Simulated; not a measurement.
A run. Input:

Input:
```yaml
crystal:
  lattice:
    - [3.8328582934, 0.0, 0.0]
    - [0.0, 3.8328582934, 0.0]
    - [0.0, 0.0, 3.8328582934]
  atoms:
    - { symbol: Al, position: [0.5, 0.5, 0.0] }
    - { symbol: Al, position: [0.0, 0.5, 0.5] }
    - { symbol: Al, position: [0.5, 0.0, 0.5] }
    - { symbol: V, position: [0.0, 0.0, 0.0] }
kpoints:
  mp_grid: { grid: [11, 11, 11] }
basis: { xc_grid: 2 }
hamiltonian:
  xc: lda
  pseudopotentials: { kind: paw }
scf:
  occupations: { method: gaussian, width: 0.1 }
relax:
  f_tol: 0.002
  max_steps: 60
  cell: { stress_tol: 0.015 }
output: { eigenvalues: true }
```

Output (shortened):

```
Pseudopotential: Al, paw, valence charge 3
Pseudopotential: V, paw, valence charge 13
Functional definition: SPW92
Crystal: 4 atoms, lattice volume = 56.308 Å³
Basis set: ecut = 420 eV, 1141 PW (Γ), exchange–correlation on 54×54×54 points (8 copies of the dense FFT grid, shifted against one another)
Bands: 15, of which v1, the nominal top of the filled ones, is band 11 counted from 1 (10 counted from 0)
Symmetry: 48 space group operations
Space group: Pm-3m (ITA 221), of the structure as read, at distance tolerance 3.8e-5 Å
k-points: 56 of 1331
SCF iter   1: F=—  HF=-4399.667940 eV  |F-HF|=—  |Δ(HF+E_count)|=         —  Δρ=4.62e-3  dr2=7.13e-3  ethr=1.77e-3  ⟨swp⟩=5.4  Hψ=4597  notcnv=0
preconditioner: auto → Kerker (q_TF=auto, 2.333 Å⁻¹)
SCF iter   2: F=—  HF=-4399.667058 eV  |F-HF|=—  |Δ(HF+E_count)|=   8.82e-4  Δρ=2.72e-3  dr2=2.86e-3  ethr=3.24e-5  ⟨swp⟩=1.0  Hψ=1288  notcnv=0
SCF iter   3: F=—  HF=-4399.666523 eV  |F-HF|=—  |Δ(HF+E_count)|=   5.35e-4  Δρ=3.44e-4  dr2=6.56e-5  ethr=1.30e-5  ⟨swp⟩=1.0  Hψ=840  notcnv=0
SCF iter   4: F=—  HF=-4399.666505 eV  |F-HF|=—  |Δ(HF+E_count)|=   1.79e-5  Δρ=4.46e-5  dr2=7.99e-7  ethr=2.98e-7  ⟨swp⟩=1.4  Hψ=891  notcnv=0
iter 5 did not close the SCF: its close was put off for the readings that it lacked (scf_convergence_deferred on its scf_iter line)
SCF iter   5: F=-4399.666505 eV  HF=-4399.666505 eV  |F-HF|=4.08e-8  |Δ(HF+E_count)|=   1.52e-7  Δρ=1.13e-5  dr2=6.08e-8  ethr=3.63e-9  ⟨swp⟩=2.4  Hψ=1226  notcnv=0
SCF iter   6: F=-4399.666505 eV  HF=-4399.666505 eV  |F-HF|=1.01e-9  |Δ(HF+E_count)|=   2.72e-8  Δρ=1.26e-6  dr2=1.04e-9  ethr=2.76e-10  ⟨swp⟩=2.0  Hψ=2982  notcnv=0
SCF 1 converged in 6 iterations: F = -4399.666505 eV  dr2 = 1.04e-9
relax step   1: F+E_penalty+E_count = -4399.66650479 eV  Δ(F+E_penalty+E_count) = +0.000e0 eV  max|allowed force component| = 0.0 eV/Å  Δτ_max = 0.0000 Å  P = -0.007 GPa  Ω = 56.308 Å³  (6 SCF iters, dr2 threshold 1.00e-7 eV, accepted)
Crystal: 4 atoms, lattice volume = 56.308 Å³
iter 1 solved again at ethr=1.67e-7 eV; its pass at ethr=3.10e-3 eV (dr2=3.68e-5 eV) is discarded
SCF iter   1: F=—  HF=-4399.666501 eV  |F-HF|=—  |Δ(HF+E_count)|=         —  Δρ=1.29e-6  dr2=1.06e-9  ethr=1.67e-7  ⟨swp⟩=2.7  Hψ=6622  notcnv=0
preconditioner: auto → Kerker (q_TF=auto, 2.333 Å⁻¹)
SCF iter   2: F=—  HF=-4399.666505 eV  |F-HF|=—  |Δ(HF+E_count)|=   3.59e-6  Δρ=5.26e-7  dr2=1.38e-10  ethr=4.84e-12  ⟨swp⟩=2.8  Hψ=1573  notcnv=0
SCF iter   3: F=—  HF=-4399.666505 eV  |F-HF|=—  |Δ(HF+E_count)|=  1.82e-11  Δρ=1.80e-7  dr2=1.91e-11  ethr=1.00e-12  ⟨swp⟩=1.0  Hψ=840  notcnv=0
iter 4 did not close the SCF: its close was put off for the readings that it lacked (scf_convergence_deferred on its scf_iter line)
SCF iter   4: F=-4399.666505 eV  HF=-4399.666505 eV  |F-HF|=1.82e-12  |Δ(HF+E_count)|=  7.28e-12  Δρ=2.87e-8  dr2=4.07e-13  ethr=1.00e-12  ⟨swp⟩=1.0  Hψ=840  notcnv=0
iter 5 did not close the SCF: its close was put off for the readings that it lacked (scf_convergence_deferred on its scf_iter line)
SCF iter   5: F=-4399.666505 eV  HF=-4399.666505 eV  |F-HF|=9.09e-13  |Δ(HF+E_count)|=    0.00e0  Δρ=1.08e-8  dr2=7.20e-14  ethr=1.00e-12  ⟨swp⟩=1.0  Hψ=840  notcnv=0
iter 6 did not close the SCF: its close was put off for the readings that it lacked (scf_convergence_deferred on its scf_iter line)
SCF iter   6: F=-4399.666505 eV  HF=-4399.666505 eV  |F-HF|=9.09e-13  |Δ(HF+E_count)|=  9.09e-13  Δρ=1.33e-9  dr2=1.93e-15  ethr=1.00e-12  ⟨swp⟩=1.0  Hψ=840  notcnv=0
iter 7 did not close the SCF: its close was put off for the readings that it lacked (scf_convergence_deferred on its scf_iter line)
SCF iter   7: F=-4399.666505 eV  HF=-4399.666505 eV  |F-HF|=1.82e-12  |Δ(HF+E_count)|=  9.09e-13  Δρ=4.72e-10  dr2=1.97e-16  ethr=1.00e-12  ⟨swp⟩=1.0  Hψ=840  notcnv=0
SCF iter   8: F=-4399.666505 eV  HF=-4399.666505 eV  |F-HF|=9.09e-13  |Δ(HF+E_count)|=    0.00e0  Δρ=5.01e-11  dr2=8.25e-19  ethr=1.00e-12  ⟨swp⟩=1.0  Hψ=1905  notcnv=0
SCF 2 converged in 8 iterations: F = -4399.666505 eV  dr2 = 8.25e-19
relax step   2: F+E_penalty+E_count = -4399.66650479 eV  Δ(F+E_penalty+E_count) = -8.849e-10 eV  max|allowed force component| = 0.0 eV/Å  Δτ_max = 0.0000 Å  P = -0.007 GPa  Ω = 56.308 Å³  stress off target by 7.13e-3 GPa  SCF on the basis re-selected at this …
basis re-selected at this cell: Δ(F+E_penalty+E_count) = -8.849e-10 eV, ΔP =  0.000 GPa vs the last step
the relaxation is at rest under the 48 symmetry operations that the run kept from its start: a minimum is not shown …
SCF converged after 8 iterations
Stability not checked: this state was not tested for a lower state beside it, because too few of the mixer's solves of this state at the end of the SCF gave a …
Free energy (F): -4399.666505 eV
Harris-Foulkes:  -4399.666505 eV  (|F-HF|=9.09e-13)
Internal energy: -4399.651150 eV  (E = F + TS)
E sigma→0 (E₀):  -4399.658827 eV
Entropy (-TS):   -0.015355 eV (-3.839 meV/atom)
Fermi energy:    11.199106 eV
--- Per-component energies (eV) ---
  E_band       = -163.668540
  E_kinetic    = 412.438854
  E_local      = -1506.714259  (includes V_loc(G=0)·N_el)
  E_nonlocal   = -5.086352
  E_hartree    = 702.942015
  E_xc         = -249.905480
  E_vxc        = -255.986941  (∫ρ·V_xc dr)
  E_paw        = -2394.075510  (= ΣΔE_a)
  E_vpaw       = -214.204105  (= ΣTr[D̂ρ^β])
  E_aug_tail   = 0.000234  (compensation charges beyond the density's cutoff)
  E_ewald      = -1359.763951
  E_core_change = 0.513299  (= ΣΔE_core)
  E_smearing   = -0.015355  (= −TS)
  E_closure    = 0.000000  (closes the sum)
  Σ components = -4399.666505   (vs F -4399.666505, Δ=0.00e0)
  [band-id]    e_kinetic+e_local+e_nonlocal+2·e_hartree+e_vxc+e_vpaw+e_augmentation_tail = -163.668540   (vs E_band -163.668540, Δ=4.68e-9)
--- Forces (eV/Å), atoms counted from 1 ---
  atom   1  Al     0.00000000     0.00000000     0.00000000
  atom   2  Al     0.00000000     0.00000000     0.00000000
  atom   3  Al     0.00000000     0.00000000     0.00000000
  atom   4  V      0.00000000     0.00000000     0.00000000
  max |Σ_I F_I| component: 0.0 eV/Å
--- Stress (GPa, compression-positive) ---
       -0.007134       0.000000       0.000000
        0.000000      -0.007134       0.000000
        0.000000       0.000000      -0.007134
  P = ⅓ Tr σ = -0.0071 GPa (-0.071 kbar)
--- Band table (eV; the first three rows and the last of 56) ---
  k-point 0: bands = ["-52.3404", "-26.5602", "-26.5602", "-26.5602", "-0.1396", "7.8851", "7.8851", "8.9737", "8.9737", "8.9737", "10.8089", "10.8089", "10.8089", "11.7160", "15.0882"]
  k-point 1: bands = ["-52.3403", "-26.5613", "-26.5601", "-26.5601", "-0.0546", "7.2879", "7.9348", "8.9516", "8.9516", "9.2182", "10.8251", "10.8667", "10.8667", "12.1065", "14.9603"]
  k-point 2: bands = ["-52.3402", "-26.5645", "-26.5599", "-26.5599", "0.1988", "6.1893", "8.0759", "8.8931", "8.8931", "9.6113", "10.8691", "11.0373", "11.0373", "12.7635", "14.5856"]
  k-point 55: bands = ["-52.3387", "-26.5714", "-26.5714", "-26.5714", "5.1774", "5.9117", "5.9117", "6.5331", "7.5693", "7.5693", "7.5905", "11.2738", "11.7107", "11.7107", "13.4818"]
--- Relaxed structure (1 steps of the walk, 1 accepted, 1 SCFs on fresh bases) ---
  F+E_penalty+E_count = -4399.66650479 eV   max|allowed force component| = 0.0 eV/Å   (the final SCF, on the basis selected at the relaxed cell)
  cell:  # Å, volume = 56.3078 Å³
    - [3.8328582934, 0.0, 0.0]
    - [0.0, 3.8328582934, 0.0]
    - [0.0, 0.0, 3.8328582934]
  atoms:
    - { symbol: Al, position: [0.5, 0.5, 0.0] }
    - { symbol: Al, position: [0.0, 0.5, 0.5] }
    - { symbol: Al, position: [0.5, 0.0, 0.5] }
    - { symbol: V, position: [0.0, 0.0, 0.0] }
```

Cost: roughly 5 core-seconds on shared cores.

The first step of the workflow began from a Materials Project structure, measured or hypothetical; the Crystallography Open Database copy checked does not list it. Its standing as an ambient phase is unchecked. Symmetry was held in the LDA relaxation; its stability against distortions is not shown here. The run is not spin-polarised.

Potentials: the later of the program's two PAW sets.

The program is a plane-wave DFT code.
